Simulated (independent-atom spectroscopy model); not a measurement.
Calculated: angle-resolved photoelectron peak ratio of a uniform film on a substrate, with effective attenuation lengths from TPP-2M inelastic mean free paths (nominal band gaps) corrected for elastic scattering by the single-scattering albedo, Dirac-Hartree-Slater cross sections, magic-angle geometry in the dipole approximation. Angles are from the surface normal. Film ZnO (5.39 g/cm³) on SiO₂ (2.2 g/cm³), photon energy 1486.7 eV, peaks Zn 2p3/2 (film) and Si 2s (substrate).

Attenuation lengths: 0.894 nm for the film peak in the film, 2.13 nm for the substrate peak in the film and 3.46 nm in the substrate.

Task: The model is R = R∞·[1 − exp(−d/(L_f cos θ))]/exp(−d/(L_s cos θ)), with L_f and L_s the lengths of the film and substrate peaks in the film, and R∞ = 9.256 the ratio of the two bulk signals. How thick is the film?

```
emission angle (°)  film/substrate ratio
                 0                  4.42
                10                  4.49
                20                  4.70
                30                  5.09
                40                  5.74
                45                  6.21
                50                  6.82
                55                  7.64
```

Result: d = 0.44 nm. At normal emission 1 − exp(−d/L_f) = 0.389 and exp(−d/L_s) = 0.814, which gives R ≈ 4.42.
